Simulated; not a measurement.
MoRh, in the lowest of the structures calculated here: Pmma (No. 51), oP4; a = 4.3828 Å, b = 2.7231 Å, c = 4.7757 Å, α = β = γ = 90.00°; Mo 2e (0.750, 0.000, 0.172); Rh 2f (0.250, 0.500, 0.326). The numbers are results of PBEsol (plane waves to 420 eV, PAW, scalar-relativistic), not measurements. Element references, the lowest calculated here: Rh (Fm-3m), Mo (Im-3m).

Total energies (eV/atom, σ → 0; comparable only within this code, potentials and settings):

```json
[
 {"phase": "MoRh (Pmma)", "E (eV/atom)": "-5618.326"},
 {"phase": "Rh (Fm-3m)", "E (eV/atom)": "-6338.746"},
 {"phase": "Mo (Im-3m)", "E (eV/atom)": "-4897.468"}
]
```

**Question.** What is the formation energy of this Pmma form of MoRh from the elements?

**Answer.** E_f = -5618.326 − [1 × (-4897.468) + 1 × (-6338.746)] / 2 = -0.22 eV/atom (-0.4 eV per formula unit).

Static energies, no anion corrections, no zero-point energy. Values are rounded to 0.01 eV/atom. The compounds carry no spin polarisation.
